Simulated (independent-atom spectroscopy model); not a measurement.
Simulated ion backscattering from a thin film (Rutherford cross sections with L'Ecuyer screening, mean atomic weights, no energy loss or resonances); ideal resolution, and atoms about as light as the ion give no peak. Conditions: 1 MeV ⁴He ions, scattering angle 160°.

Q: Which composition gives this spectrum?

```
energy (keV)  relative intensity
         573                 2.8
         615                14.9
         890                44.6
         928               100.0
```

In this model the signal per atom, relative to the largest, is 0.0283 for the peak at 573, 0.0373 for the peak at 615, 0.446 for the peak at 890, 1.00 for the peak at 928.

A. CsSiBiS₄
B. Cs₂Si₂Bi₂S₃
C. Cs₂Si₂BiS₄
D. Cs₂Si₂BiS₅

A: A. Assignments: 573 Si, 615 S, 890 Cs, 928 Bi. Intensity over signal per atom gives Si 2.8/0.0283 ≈ 100, S 14.9/0.0373 ≈ 400, Cs 44.6/0.446 ≈ 100, Bi 100.0/1.00 ≈ 100, in the ratio 1 : 4 : 1 : 1.
